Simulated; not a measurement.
TiCdO$_{3}$:
```
CELL_PARAMETERS angstrom
      2.61562     1.51013     4.93377
     -2.61562     1.51013     4.93377
      0.00000    -3.02026     4.93377
ATOMIC_POSITIONS crystal
  Ti 0.85042 0.85042 0.85042
  Ti 0.14958 0.14958 0.14958
  Cd 0.63657 0.63657 0.63657
  Cd 0.36343 0.36343 0.36343
  O  0.80343 0.43772 0.03636
  O  0.19657 0.56228 0.96364
  O  0.03636 0.80343 0.43772
  O  0.96364 0.19657 0.56228
  O  0.43772 0.03636 0.80343
  O  0.56228 0.96364 0.19657
```

Tensor components refer to the Cartesian frame of this cell.

Q: Give the high-frequency dielectric tensor and the Born effective charge tensors of the independent atoms from DFPT, plane-wave PAW PBEsol.

A: 
ε∞:
```
6.03  0.00  0.00
0.00  6.03  0.00
0.00  0.00  5.27
```
Z* of atom 1 (Ti), rows: field, columns: displacement, in e:
```
 5.84  -0.08   0.00
 0.08   5.84   0.00
 0.00   0.00   3.61
```
Z* of atom 3 (Cd), rows: field, columns: displacement, in e:
```
 2.57  -0.01   0.00
 0.01   2.57   0.00
 0.00   0.00   2.92
```
Z* of atom 5 (O), rows: field, columns: displacement, in e:
```
-3.55   0.67  -0.73
 0.61  -2.05  -0.41
-0.62  -0.35  -2.18
```

Static charges for comparison (Bader): Ti1 +2.21, Cd3 +1.27, O5 -1.16 e. Born charges measure polarisation by displacement and can exceed these by far.

Space group R-3. The first step of the workflow began from a Materials Project structure, measured or hypothetical; the Crystallography Open Database files this formula in space group No. 148, but the cells were not matched. Its standing as an ambient phase is unchecked. The PBEsol relaxation kept the symmetry of its start; its stability against distortions is not shown here. The run is not spin-polarised. Scalar-relativistic: spin–orbit coupling is off unless named, which matters more the heavier the elements.

Potentials: the later of the program's two PAW sets.
